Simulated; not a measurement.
Total density of states per atom from DFT-PBE with PAW potentials, in 0.25 eV bins, energy from the Fermi level:

(E (eV), states/eV/atom): (-7.85, 3.53); (-7.60, 0.02); (-7.35, 0.00); (-7.10, 0.00); (-6.85, 0.00); (-6.60, 1.23); (-6.35, 0.82); (-6.10, 1.74); (-5.85, 1.01); (-5.60, 0.00); (-5.35, 0.00); (-5.10, 0.00); (-4.85, 0.00); (-4.60, 0.00); (-4.35, 0.00); (-4.10, 0.00); (-3.85, 0.00); (-3.60, 0.00); (-3.35, 0.00); (-3.10, 0.02); (-2.85, 0.16); (-2.60, 0.17); (-2.35, 0.18); (-2.10, 0.20); (-1.85, 0.23); (-1.60, 0.27); (-1.35, 0.15); (-1.10, 0.10); (-0.85, 0.13); (-0.60, 0.24); (-0.35, 0.32); (-0.10, 0.24); (0.15, 0.23); (0.40, 0.37); (0.65, 0.29); (0.90, 0.29); (1.15, 0.35); (1.40, 0.51); (1.65, 0.53); (1.90, 0.79); (2.15, 1.15); (2.40, 1.10); (2.65, 0.74); (2.90, 0.92)

Q: Pick the material that matches.
(A) V2NTe2, M2XT2 MXene (fcc sites)-type layer
(B) Hf2F2N, M2XT2 MXene (fcc sites)-type layer
(C) Ti2CF2, M2XT2 MXene (fcc sites)-type layer
(D) Nb2F2N, M2XT2 MXene (fcc sites)-type layer

A: B, Hf2F2N, M2XT2 MXene (fcc sites)-type layer

Space group P-3m1 (M2XT2 MXene (fcc sites)-type). The layer was typed in or built on a layer type; whether it exists free-standing was not checked. The cell was relaxed with PBE under the symmetry of its start; its stability against distortions is not shown here. The workflow began spin-polarised and lost its moments. Scalar-relativistic: spin–orbit coupling is off unless named, which matters more the heavier the elements.

Potentials: the later of the program's two PAW sets.
